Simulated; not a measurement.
K$_{2}$PtBr$_{4}$:
```xyz
7
Lattice="7.3152 0.0000 0.0000 0.0000 7.3152 0.0000 0.0000 0.0000 4.3316" Properties=species:S:1:pos:R:3 pbc="T T T"
K      0.0000     3.6576     2.1658
K      3.6576     0.0000     2.1658
Pt     0.0000     0.0000     0.0000
Br     5.5952     5.5952     0.0000
Br     1.7200     1.7200     0.0000
Br     1.7200     5.5952     0.0000
Br     5.5952     1.7200     0.0000
```

Relaxed with PBEsol.

Q: Give charges and volumes of the independent atoms from Bader basins, PBEsol (plane waves, PAW).

A: 

```tsv
atom	Bader charge (e)	Bader volume (Å³)
K1	+0.83	21.6
Pt3	+0.22	26.6
Br4	-0.47	36.8
```

Summed over all seven atoms, these volumes fall short of the cell volume, so part of the cell is not counted in any of them. Space group P4/mmm. The first step of the workflow began from a Materials Project structure, measured or hypothetical; the Crystallography Open Database copy checked does not list it. Whether it is the stable phase at ambient conditions was not checked. Symmetry was held in the PBEsol relaxation; its stability against distortions is not shown here. No spin polarisation was allowed. Scalar-relativistic: spin–orbit coupling is off unless named, which matters more the heavier the elements.

Potentials: the later of the program's two PAW sets.
